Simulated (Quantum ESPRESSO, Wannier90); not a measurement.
ZnO (wurtzite): Wannier90 run

```
ZnO
1.0
    3.23735     0.00000     0.00000
   -1.61867     2.80363     0.00000
    0.00000     0.00000     5.22206
Zn O
2 2
Cartesian
 -1.61867   0.93454  -2.60795
  1.61867  -0.93454   0.00308
 -1.61867   0.93454  -0.62811
  1.61867  -0.93454   1.98292
```

Cell from Materials Project (mp-2133), symmetrised, no further relaxation. COD (Crystallography Open Database) has the formula in 2 space groups, this one among them (matched by group alone). Computed values, not measurements, from PBEsol: Quantum ESPRESSO (norm-conserving PseudoDojo potentials, cutoff 68 Ry, no spin polarisation, no spin-orbit coupling) on a Γ-centred 6×6×4 mesh, then Wannier90. Density: 12×12×6 mesh, Gaussian smearing 0.01 Ry.

The lattice is scaled uniformly with fixed fractional positions (axis ratios and free coordinates are held, so this isn't the response to pressure), and at each scale an atom-like model (Zn spd, O sp; disentangled, num_iter = 0) is made. Listed is the largest hopping of each kind of orbital pair shown, with the distance of the two functions' centres at scale 1; the mesh was not varied.

```tsv
scale	gap (eV)	modulus of t, O3 pz–Zn1 pz at 2.10 Å (eV)	modulus of t, O3 s–Zn1 pz at 2.07 Å (eV)	modulus of t, O3 s–Zn1 dz2 at 1.99 Å (eV)
0.960	0.946	3.035	2.812	1.954
0.980	0.852	2.895	2.564	1.823
1.000	0.757	2.775	2.339	1.700
1.020	0.667	2.645	2.125	1.582
1.040	0.574	2.521	1.925	1.470
```

**Question.** With |t| ∝ d^(−η), find η for each hopping from the ends of the series, and the volume deformation potential of the gap at scale 1.

**Answer.** 
- O3 pz–Zn1 pz at 2.10 Å: η = −ln(2.521/3.035)/ln(1.040/0.960) = 2.3
- O3 s–Zn1 pz at 2.07 Å: η = −ln(1.925/2.812)/ln(1.040/0.960) = 4.7
- O3 s–Zn1 dz2 at 1.99 Å: η = −ln(1.470/1.954)/ln(1.040/0.960) = 3.6
Harrison's rules would take η = 2.0, 2.0, 3.5 for these pairs; they describe atomic orbitals, while these are orthogonalised and change shape with the volume.
Volume deformation potential of the gap: dE_g/d ln V = (0.667 − 0.852)/(3 ln(1.020/0.980)) = -1.5 eV.
